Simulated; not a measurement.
Sn:
```yaml
crystal:
  lattice:
    - [6.49973, 0.00000, 0.00000]
    - [0.00000, 6.49973, 0.00000]
    - [0.00000, 0.00000, 33.00000]
  atoms:
    - { symbol: Sn, position: [0.50000, 0.50000, 0.55129] }
    - { symbol: Sn, position: [0.50000, 0.50000, 0.44871] }
    - { symbol: Sn, position: [0.22667, 0.77333, 0.50000] }
    - { symbol: Sn, position: [0.22667, 0.22667, 0.50000] }
    - { symbol: Sn, position: [0.77333, 0.77333, 0.50000] }
    - { symbol: Sn, position: [0.77333, 0.22667, 0.50000] }
```
The layer is periodic in x and y and isolated along z.

Relaxed with PBE.

Q: All from plane-wave PAW PBE, unless another level is named. Give the electronic character.

A: metallic.

Q: Give the work function.

A: 3.98 eV.

Q: What about the gap with spin–orbit coupling?

A: none.

Space group P4/mmm. The layer was typed in or built on a layer type; whether it exists free-standing was not checked. Symmetry was held in the PBE relaxation; its stability against distortions is not shown here. Scalar-relativistic: spin–orbit coupling is off unless named, which matters more the heavier the elements.

Potentials: the later of the program's two PAW sets.
